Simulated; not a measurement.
ZnGaNO:
```xyz
8
Lattice="3.2556 0.0000 0.0000 -1.6278 2.8194 0.0000 0.0000 0.0000 10.2952" Properties=species:S:1:pos:R:3 pbc="T T T"
Ga     0.0000     1.8796     0.0401
N      0.0000     1.8796     1.9247
Ga     1.6278     0.9398     2.6539
N      1.6278     0.9398     4.5403
Zn     0.0000     1.8796     5.0179
O      0.0000     1.8796     7.2190
Zn     1.6278     0.9398     7.4613
O      1.6278     0.9398     9.7117
```

Relaxed with PBEsol. Special points in fractions of this cell's reciprocal vectors: Γ (0.000, 0.000, 0.000); M (0.500, 0.000, 0.000); K (0.333, 0.333, 0.000); A (0.000, 0.000, 0.500); L (0.500, 0.000, 0.500); H (0.333, 0.333, 0.500).

### Question
List the band energies nearest the Fermi level at these points for PBEsol with spin–orbit coupling in a plane-wave PAW code.

### Answer
In eV from the Fermi level; about four levels below and three above (degenerate sets whole), none deeper than 8.9 eV; points with the same levels are listed once. PBEsol makes this cell a metal: bands cross the Fermi level away from these points, so the space between the two columns is not a band gap.

```tsv
k	below	above
Γ	-1.88 -1.88 -1.45 -1.45	0.36 0.36 0.39 0.39
M	-2.32 -2.32 -1.23 -1.23	1.53 1.53 2.74 2.74
K	-2.61 -2.59 -2.22 -2.21	3.33 3.34 3.54
A	-1.88 -1.88 -0.61 -0.61	0.36 0.36 0.39 0.39
L	-2.25 -2.25 -1.24 -1.24	1.42 1.42 2.70 2.70
H	-2.76 -2.75 -2.36 -2.34	3.34 3.35 3.42
```

Space group P3m1. The start of the workflow was typed in or built on a structure type; the Crystallography Open Database copy checked does not list it. Whether it is the stable phase at ambient conditions was not checked. Symmetry was held in the PBEsol relaxation; whether a distortion lowers the energy is not shown.

Potentials: the earlier of the program's two PAW sets. The files were generated under PBE; for other functionals the program regenerates the frozen cores, and for LDA and PBEsol the local potential too.
